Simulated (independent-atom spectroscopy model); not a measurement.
Model calculation of the refractive index n = 1 − δ + i β from Henke atomic scattering factors, independent atoms; the tables cover 30 eV to 30 keV.

The intended calculation: Cs₄MnSb₂Cl₁₂, density 3.281 g/cm³, photon energy 9251.7 eV.

Question: This was typed. What does the program do?

```yaml
formula: Cs4MnSb2Cl12
density: -3.281   # g/cm3
photon_energy: 9251.7   # eV
```

Answer: It refuses the input: density must be positive. The density has a minus sign. The sound input gives δ = 7.032e-06 and β = 5.564e-07.
